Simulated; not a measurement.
A starting guess for a hypothetical lithium order in LiC₆, with Li in close-packed rows between graphene layers (the known compound has a hexagonal √3 × √3 order instead):

```yaml
crystal:
  lattice:
    - [0.00000, 6.41725, -1.23500]
    - [0.00000, 6.41725, 1.23500]
    - [3.70000, 0.00000, 0.00000]
  atoms:
    - { symbol: C, position: [0.00000, 0.11111, 0.00000] }
    - { symbol: C, position: [0.55556, 0.66667, 0.00000] }
    - { symbol: C, position: [0.33333, 0.44444, 0.00000] }
    - { symbol: C, position: [0.88889, 0.00000, 0.00000] }
    - { symbol: C, position: [0.66667, 0.77778, 0.00000] }
    - { symbol: C, position: [0.22222, 0.33333, 0.00000] }
    - { symbol: Li, position: [0.27778, 0.72222, 0.50000] }
```

Question: What pressure and largest force component does PBE (plane waves, PAW) find here?

Answer: 9.5 GPa and 0.75 eV/Å.

Question: Cell and atoms are relaxed under the start's symmetry. What changes?

Answer: The volume grows by 1.4 % and the energy changes by -26 meV/atom; space group Cmmm (from Amm2). Structure at the end of this first relaxation, on a coarse k-mesh:
```yaml
crystal:
  lattice:
    - [0.00000, 6.48289, -1.25275]
    - [0.00000, 6.48289, 1.25275]
    - [3.66231, 0.00000, 0.00000]
  atoms:
    - { symbol: C, position: [0.97742, 0.13615, 0.00000] }
    - { symbol: C, position: [0.53343, 0.69216, 0.00000] }
    - { symbol: C, position: [0.30784, 0.46657, 0.00000] }
    - { symbol: C, position: [0.86385, 0.02258, 0.00000] }
    - { symbol: C, position: [0.64350, 0.80223, 0.00000] }
    - { symbol: C, position: [0.19777, 0.35650, 0.00000] }
    - { symbol: Li, position: [0.42062, 0.57938, 0.50000] }
```

The start of the workflow was typed in or built on a structure type; neither database checked (COD, Materials Project) lists it. Whether it is the stable phase at ambient conditions was not checked. The cell was relaxed with PBE under the symmetry of its start; its stability against distortions is not shown here.

Potentials: the later of the program's two PAW sets.
